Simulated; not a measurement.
Consider the following.

MgO:
```cif
data_Mg2O2
_chemical_formula_sum 'Mg2 O2'
_space_group_name_H-M_alt 'P63mc'
_space_group_IT_number 186
_space_group_name_Hall 'P 6c -2c'
_cell_length_a 3.27495
_cell_length_b 3.27495
_cell_length_c 4.90389
_cell_angle_alpha 90.000
_cell_angle_beta 90.000
_cell_angle_gamma 120.000
loop_
_atom_site_label
_atom_site_type_symbol
_atom_site_symmetry_multiplicity
_atom_site_Wyckoff_symbol
_atom_site_fract_x
_atom_site_fract_y
_atom_site_fract_z
_atom_site_occupancy
Mg1 Mg 2 b 0.33333 0.66667 0.00127 1
O1 O 2 b 0.33333 0.66667 0.40333 1
```

This is the LDA-relaxed structure.

Q: All from LDA (plane waves, PAW), unless another level is named. Give the electronic dielectric constant ε∞ (DFPT).

A: 2.98 (xx = yy), 3.10 (zz).

Q: What about the largest static χ(2) component?

A: 5.2 pm/V.

Space group P6_3mc (wurtzite). The first step of the workflow began from a Materials Project structure, measured or hypothetical; the Crystallography Open Database copy checked does not list it. It is not the phase usual at ambient conditions (space group No. 225). The LDA relaxation kept the symmetry of its start; phonons on a q-mesh show no instability.

Potentials: the later of the program's two PAW sets.
